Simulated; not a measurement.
The relaxed structure here is a generated cell of InP: the first start was made by a random draw of sites in a space group, and the end was not matched to a known phase here, so it may be hypothetical. Known forms of InP include space group No. 216.

A relaxed structure of InP. Calculation: PBE (plane waves to 420 eV, PAW, scalar-relativistic).

```cif
data_In4P4
_chemical_formula_sum 'In4 P4'
_space_group_name_H-M_alt 'P 1'
_space_group_IT_number 1
_cell_length_a 4.25488
_cell_length_b 4.25488
_cell_length_c 11.91623
_cell_angle_alpha 96.954
_cell_angle_beta 96.954
_cell_angle_gamma 71.884
loop_
_space_group_symop_operation_xyz
  'x, y, z'
loop_
_atom_site_label
_atom_site_type_symbol
_atom_site_fract_x
_atom_site_fract_y
_atom_site_fract_z
_atom_site_occupancy
In1 In 0.97290 0.97290 0.92138 1
In2 In 0.14105 0.14105 0.43745 1
In3 In 0.40655 0.40655 0.69315 1
In4 In 0.12845 0.12845 0.19602 1
P1 P 0.78677 0.78677 0.68795 1
P2 P 0.47437 0.47437 0.12235 1
P3 P 0.35921 0.35921 0.93555 1
P4 P 0.78825 0.78825 0.50022 1
```

Question: Determine the symmetry and give the standard cell with its independent sites.

Answer: Space group Cm (No. 8); a = 6.8896 Å, b = 4.9950 Å, c = 11.9162 Å, α = 90.00°, β = 98.60°, γ = 90.00°

| atom | site | symmetry | x | y | z |
|---|---|---|---|---|---|
| In | 2a | m | 0.4729 | 0.5000 | 0.9214 |
| In | 2a | m | 0.1411 | 0.0000 | 0.4374 |
| In | 2a | m | 0.4065 | 0.0000 | 0.6932 |
| In | 2a | m | 0.1284 | 0.0000 | 0.1960 |
| P | 2a | m | 0.2868 | 0.5000 | 0.6879 |
| P | 2a | m | 0.4744 | 0.0000 | 0.1223 |
| P | 2a | m | 0.3592 | 0.0000 | 0.9355 |
| P | 2a | m | 0.2882 | 0.5000 | 0.5002 |

Question: Give the shortest distances between elements (the closest pairs, up to four, under 3.6 Å).

Answer: P–P 2.24 Å; In–P 2.63 Å; In–In 2.87 Å.

Volume per atom: 25.34 Å³
Band gap: no gap (metallic)
Density of states at the Fermi level: about 0.065 states/eV/atom (0.05 eV Fermi–Dirac broadening, 12×12×4 k-mesh)

No spin polarisation in the result.

It was reached from a disturbed copy of a Pm (No. 6) cell, against which it lies -0.16 eV/atom.
